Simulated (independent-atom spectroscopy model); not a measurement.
# X-ray reflectivity of Ta / GaN / C / GaAs

Model calculation of the specular X-ray reflectivity by Parratt recursion with Névot-Croce roughness and Henke factors; no beam divergence or background; θ is the grazing angle of incidence, not 2θ. Photon energy 8047.8 eV; layers from the top.

```
layer  density (g/cm³)  thickness (nm)  roughness of its top (nm)
   Ta             14.5            23.2                       0.43
  GaN              5.8            25.2                       0.49
    C             2.12            21.9                       0.21
 GaAs             5.32       substrate                       0.62
```

(θ (°), log₁₀ R): (0.060, -0.01), (0.070, -0.01), (0.080, -0.01), (0.090, -0.01), (0.100, -0.02), (0.110, -0.02), (0.120, -0.02), (0.130, -0.02), (0.140, -0.02), (0.150, -0.02), (0.160, -0.03), (0.170, -0.03), (0.180, -0.03), (0.190, -0.03), (0.200, -0.03), (0.210, -0.04), (0.220, -0.04), (0.230, -0.04), (0.240, -0.04), (0.250, -0.04), (0.260, -0.05), (0.270, -0.05), (0.280, -0.05), (0.290, -0.05), (0.300, -0.06), (0.310, -0.06), (0.320, -0.06), (0.330, -0.07), (0.340, -0.07), (0.350, -0.08), (0.360, -0.08), (0.370, -0.09), (0.380, -0.09), (0.390, -0.10), (0.400, -0.11), (0.410, -0.12), (0.420, -0.13), (0.430, -0.15), (0.440, -0.16), (0.450, -0.19), (0.460, -0.22), (0.470, -0.27), (0.480, -0.35), (0.490, -0.47), (0.500, -0.64), (0.510, -0.80), (0.520, -0.82), (0.530, -0.80), (0.540, -0.85), (0.550, -0.89), (0.560, -0.89), (0.570, -0.91), (0.580, -1.02), (0.590, -1.24), (0.600, -1.54), (0.610, -1.68), (0.620, -1.58), (0.630, -1.48), (0.640, -1.40), (0.650, -1.33)

The reflectivity stays below one half from 0.48° on. Away from its ends the grid shows 1 minimum deeper than 0.02 in log₁₀ R, and log₁₀ R is -1.3 at 0.65°.
